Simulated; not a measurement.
An input:

Input:
```yaml
crystal:
  lattice:
    - [-1.793457315, 1.793457315, 3.7005692438]
    - [1.793457315, -1.793457315, 3.7005692438]
    - [1.793457315, 1.793457315, -3.7005692438]
  atoms:
    - { symbol: Ta, position: [0.0, 0.0, 0.0] }
    - { symbol: Ni, position: [0.5, 0.5, 0.0] }
    - { symbol: Ni, position: [0.75, 0.25, 0.5] }
    - { symbol: Ni, position: [0.25, 0.75, 0.5] }
kpoints:
  mp_grid: { grid: [16, 16, 16] }
basis: { xc_grid: 2 }
hamiltonian:
  xc: pbesol
  pseudopotentials: { kind: paw }
scf:
  occupations: { method: gaussian, width: 0.1 }
relax:
  f_tol: 0.002
  max_steps: 60
  cell: { stress_tol: 0.03 }
output: { eigenvalues: true }
```

Q: How many symmetry operations and irreducible k-points will the run report?

A: 16 operations, 349 of 4096 k-points.

Q: With a cutoff of 420 eV, how many plane waves at Γ?

A: 933.

It took about 2.9 core-minutes (a rough figure) on shared server cores.

Space group I4/mmm. The first step of the workflow began from a Materials Project structure, measured or hypothetical; the Crystallography Open Database files this formula in space group No. 139, but the cells were not matched. Whether it is the stable phase at ambient conditions was not checked. Symmetry was held in the PBEsol relaxation; whether a distortion lowers the energy is not shown. The run is not spin-polarised. Spin–orbit coupling is left out wherever it is not named.

Potentials: the later of the program's two PAW sets.

The program is a plane-wave DFT code.
